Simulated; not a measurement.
Formation energies at 0 K from DFT-r²SCAN with PAW potentials, against the elements in the same set-up, with no fitted corrections:

```
phase                                        ΔH_f (eV/atom)
-------------------------------------------  --------------
SiGe3, P-4m2 (Si on 1a, Ge on 2g, Ge on 1c)           0.008
Si3Ge, P-4m2 (Si on 2g, Si on 1a, Ge on 1c)           0.008
```

**Question.** Is SiGe, I-4m2 (Pearson symbol tI20), a diamond-type superlattice with five layers of Si and five of Ge in turn along c, stable against these phases and the elements? Estimate its formation energy too.

**Answer.** Its ΔH_f is 0.008 eV/atom. The lowest competing mixture is 0.50 Ge + 0.50 Si (fractions of atoms) at 0.000 eV/atom, so it lies 8 meV/atom above it and would decompose at 0 K, where the entropy of mixing plays no part. The full set behind this holds at least three quarters of the ordered compounds of these elements in the selection from the Crystallography Open Database that was checked; others could change the result.

Typed or built starts, not in the databases checked: SiGe, I-4m2 (Pearson symbol tI20); SiGe3, P-4m2 (Si on 1a, Ge on 2g, Ge on 1c); Si3Ge, P-4m2 (Si on 2g, Si on 1a, Ge on 1c). All cells were relaxed under the symmetry of their starts (and spin orders); stability against distortions was not tested throughout. Spin–orbit coupling is left out wherever it is not named.

Potentials: the later of the program's two PAW sets.

Formation energies count from the lowest solids of the elements computed at the same level, not from gases.
